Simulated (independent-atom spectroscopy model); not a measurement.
# X-ray reflectivity of GaAs / W / HfN / GaN

Simulated: specular X-ray reflectivity by Parratt recursion with Névot-Croce roughness and Henke factors; no beam divergence or background; θ is the grazing angle of incidence, not 2θ. Photon energy 10000 eV; layers from the top.

```
layer  density (g/cm³)  thickness (nm)  roughness of its top (nm)
 GaAs             5.09              51                       0.88
    W            17.13            28.2                       0.64
  HfN             13.7            13.3                       0.13
  GaN             6.15       substrate                       0.63
```

(θ (°), log₁₀ R): (0.060, 0.00), (0.070, -0.01), (0.080, -0.01), (0.090, -0.01), (0.100, -0.01), (0.110, -0.01), (0.120, -0.01), (0.130, -0.01), (0.140, -0.01), (0.150, -0.02), (0.160, -0.02), (0.170, -0.02), (0.180, -0.02), (0.190, -0.02), (0.200, -0.03), (0.210, -0.03), (0.220, -0.04), (0.230, -0.07), (0.240, -0.17), (0.250, -0.54), (0.260, -0.22), (0.270, -0.84), (0.280, -0.30), (0.290, -0.21), (0.300, -0.35), (0.310, -0.47), (0.320, -0.26), (0.330, -0.21), (0.340, -0.28), (0.350, -0.40), (0.360, -0.33), (0.370, -0.26), (0.380, -0.29), (0.390, -0.42), (0.400, -0.58), (0.410, -0.63), (0.420, -0.72), (0.430, -0.82), (0.440, -0.98), (0.450, -1.27)

The reflectivity stays below one half from 0.39° on. Away from its ends the grid shows 4 minima deeper than 0.02 in log₁₀ R, and log₁₀ R is -1.3 at 0.45°. Above the critical angle this step would barely resolve the fastest fringes.
